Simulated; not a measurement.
Mg2Ga5:
```
CELL_PARAMETERS angstrom
     -4.35344     4.35344     3.57910
      4.35344    -4.35344     3.57910
      4.35344     4.35344    -3.57910
ATOMIC_POSITIONS crystal
  Mg 0.70037 0.70037 0.40073
  Mg 0.29963 0.29963 0.59927
  Mg 0.70037 0.29963 0.00000
  Mg 0.29963 0.70037 0.00000
  Ga 0.88496 0.18255 0.70241
  Ga 0.11504 0.81745 0.29759
  Ga 0.18255 0.48013 0.29759
  Ga 0.81745 0.51987 0.70241
  Ga 0.48013 0.18255 0.29759
  Ga 0.51987 0.81745 0.70241
  Ga 0.18255 0.88496 0.70241
  Ga 0.81745 0.11504 0.29759
  Ga 0.70995 0.70995 0.00000
  Ga 0.29005 0.29005 0.00000
```

Relaxed with PBE. Special points in fractions of this cell's reciprocal vectors: Γ (0.000, 0.000, 0.000); X (0.000, 0.000, 0.500); M (-0.500, 0.500, 0.500); Z (0.419, 0.419, -0.419); Z0 (-0.419, 0.581, 0.419); P (0.250, 0.250, 0.250); N (0.000, 0.500, 0.000).

Question: List the band energies nearest the Fermi level at these points for DFT-PBE with PAW potentials.

Answer: In eV from the Fermi level; about four levels below and three above (degenerate sets whole), none deeper than 8.9 eV; points with the same levels are listed once.

| k | below | above |
|---|---|---|
| Γ | -2.18 -2.18 -2.07 -0.04 | 0.91 0.99 1.06 |
| X | -1.77 -1.51 -1.15 -0.80 | 0.26 0.39 0.48 |
| M | -0.37 -0.37 -0.33 -0.10 | 0.77 1.04 1.04 |
| Z | -0.35 -0.35 -0.20 -0.04 -0.03 | 0.93 1.14 1.14 |
| P | -1.97 -1.91 -0.80 -0.80 | 0.11 0.60 0.84 |
| N | -1.15 -0.80 -0.65 -0.48 | 0.01 0.32 1.52 |

Space group I4/mmm. The first step of the workflow began from a Materials Project structure, measured or hypothetical; the Crystallography Open Database copy checked does not list it. Its standing as an ambient phase is unchecked. The cell was relaxed with PBE under the symmetry of its start; its stability against distortions is not shown here. Scalar-relativistic: spin–orbit coupling is off unless named, which matters more the heavier the elements.

Potentials: the earlier of the program's two PAW sets.
